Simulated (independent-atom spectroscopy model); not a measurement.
## NbSbO₄: neutron scattering length density

Material: NbSbO₄, density 5.621 g/cm³ (from a DFT-relaxed cell). Computed from tabulated neutron scattering lengths and cross sections; absorption goes as the wavelength, and magnetic scattering is left out.

Wavelength 1 Å.

```
Scattering length density                                : 4.35 × 10⁻⁶ Å⁻²
Critical q                                               : 0.0148 Å⁻¹
Absorption coefficient                                   : 0.0409 cm⁻¹
Incoherent coefficient                                   : 2.92e-05 cm⁻¹
N × coherent cross section (no crystal structure)        : 0.329 cm⁻¹
1/e length, absorption and incoherent                    : 244 mm
X-ray scattering length density at Cu Kα (rₑNΣf₁, Henke) : 42.5 × 10⁻⁶ Å⁻²
```
